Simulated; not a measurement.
Hypothetical Sc (diamond): frozen-phonon scan

hypothetical Sc (diamond)

```xyz
4
Lattice="0.0000 6.2578 6.2578 3.1289 0.0000 3.1289 3.1289 3.1289 0.0000" Properties=species:S:1:pos:R:3 pbc="T T T"
Sc     1.5644     1.5644     1.5644
Sc     1.5644     4.6933     4.6933
Sc     0.0000     0.0000     0.0000
Sc     3.1289     6.2578     3.1289
```

The atoms are displaced by Q × the pattern below (from a DFPT mode at L = (0.5, 0.0, 0.0), largest move 1; Q in Å), at fixed cell. (q is in reciprocal vectors of the primitive cell; the cell shown is doubled to hold the pattern.)

```tsv
atom	x	y	z
Sc1	-0.577	0.577	0.577
Sc2	0.577	-0.577	-0.577
Sc3	0.577	-0.577	-0.577
Sc4	-0.577	0.577	0.577
```

Computed with PBEsol (plane waves to 420 eV, PAW, scalar-relativistic). k mesh 13×13×13 (Γ-centred), Fermi-Dirac smearing 0.05 eV. The energy includes the smearing's −TS. Compression counts positive. With partly filled bands, energies and forces of such displacements shift with the k mesh and the smearing. Sc is run without spin polarisation. Sc was placed on the diamond prototype; in this space group it isn't among the measured cells at hand, so it is a hypothetical phase, unless it forms under other conditions; the measured ambient cells at hand have space group No. 194. Sc was relaxed with its symmetry unable to fall. The zero of ΔE is the undisplaced structure.

| Q (Å) | ΔE (meV/cell) | −dE/dQ from forces (eV/Å) | P (GPa) |
|---|---|---|---|
| -0.660 | -2651 | -5.331 | -1.0 |
| -0.550 | -2001 | -6.279 | -0.9 |
| -0.440 | -1332 | -5.644 | -0.5 |
| -0.330 | -779 | -4.403 | -0.3 |
| -0.220 | -361 | -3.186 | -0.2 |
| -0.110 | -91 | -1.658 | -0.1 |
| 0.000 | 0 | 0.000 | 0.0 |
| 0.110 | -91 | 1.658 | -0.1 |
| 0.220 | -361 | 3.186 | -0.2 |
| 0.330 | -779 | 4.403 | -0.3 |
| 0.440 | -1332 | 5.644 | -0.5 |
| 0.550 | -2001 | 6.279 | -0.9 |
| 0.660 | -2651 | 5.331 | -1.0 |

Derived quantities:

```
Item                                                                                      Value
-----------------------------------------------------------  ----------------------------------
Energy at Q = 0.660 Å                                                            -2651 meV/cell
Space group of the distorted cell                            R-3m (No. 166), lowered from Fd-3m
Symmetry of the curve                                             even: the same for both signs
Harmonic wavenumber from the curvature (finite differences)                           152i cm⁻¹
Wavenumber by perturbation theory (DFPT, on another k mesh)                           152i cm⁻¹
```

(A displaced cell: forces are minus the slopes of the energy, force constants its curvatures, and phonons follow from these.)
